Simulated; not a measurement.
Ag₂S:
```
Ag2S
1.0
    3.46667     2.32634     0.00000
   -3.46667     2.32634     0.00000
   -0.00185     0.00000     7.21168
Ag S
4 2
Direct
  0.50000   0.50000   0.00000
  0.10669   0.89331   0.24999
  0.89331   0.10669   0.75001
  0.50000   0.50000   0.50000
  0.27324   0.72676   0.74996
  0.72676   0.27324   0.25004
```

Cartesian axes are those of the cell as given.

### Question
Give the high-frequency dielectric tensor and the Born effective charge tensors of the independent atoms from DFPT, PBEsol (plane waves, PAW).

### Answer

ε∞:
```
10.7  0.00  0.00
0.00  12.0  0.00
0.00  0.00  9.06
```
Z* of atom 1 (Ag), rows: field, columns: displacement, in e:
```
0.77  0.00  0.02
0.00  0.61  0.00
0.19  0.00  0.97
```
Z* of atom 2 (Ag), rows: field, columns: displacement, in e:
```
1.03  0.00  0.00
0.00  1.30  0.00
0.00  0.00  0.50
```
Z* of atom 5 (S), rows: field, columns: displacement, in e:
```
-1.80   0.00   0.00
 0.00  -1.91   0.00
 0.00   0.00  -1.47
```

Space group Cmcm within a small tolerance (strictly C2/m as given). The first step of the workflow began from a Materials Project structure, measured or hypothetical; the Crystallography Open Database copy checked does not list it. COD files the formula under space group No. 4, 14, so this cell is another polymorph or a model. Its standing as an ambient phase is unchecked. The cell was relaxed with PBEsol under the symmetry of its start; its stability against distortions is not shown here. No spin polarisation was allowed. Spin–orbit coupling is left out wherever it is not named.

Potentials: the later of the program's two PAW sets.
